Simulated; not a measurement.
**Au₂S (Fd-3m) at 4 levels of theory**

One geometry, relaxed with PBE; plane waves with PAW potentials, scalar-relativistic unless the row names spin-orbit coupling. No spin polarisation but for the spin–orbit row. Gaps are the least over mesh and band path; pressure is positive in compression, and isn't given for hybrids.

Space group Fd-3m:1 (No. 227). a = 10.615 Å, b = 10.615 Å, c = 10.615 Å, α = 90.00°, β = 90.00°, γ = 90.00°
```csv
atom,site,symmetry,x,y,z
S,8a,-43m,0.5000,0.0000,0.5000
Au,16c,.-3m,0.1250,0.1250,0.1250
```

| level | cutoff (eV) | k mesh | gap (eV) | pressure (GPa) |
| --- | --- | --- | --- | --- |
| PBE | 420 | 4×4×4 | 2.89 | 0.0 |
| r2SCAN | 500 | 4×4×4 | 3.30 | -0.7 |
| HSE06 | 420 | 4×4×4 | 4.03 | - |
| PBE with spin-orbit coupling | 420 | 4×4×4 | 2.62 | -0.2 |

Spin-orbit coupling matters for the bands of heavy elements and enters only rows that name it.

It was reached by relaxing an invented guess, and it needn't be the stable form of this composition.

Timing: 6 of the runs behind this (inputs of 6 atoms) needed 17 s to 5.6 min of wall time each (median 2.3 min), on one thread of Intel Xeon at 2.7 GHz. The hosts were shared, so the times are rough. The program was a development build.
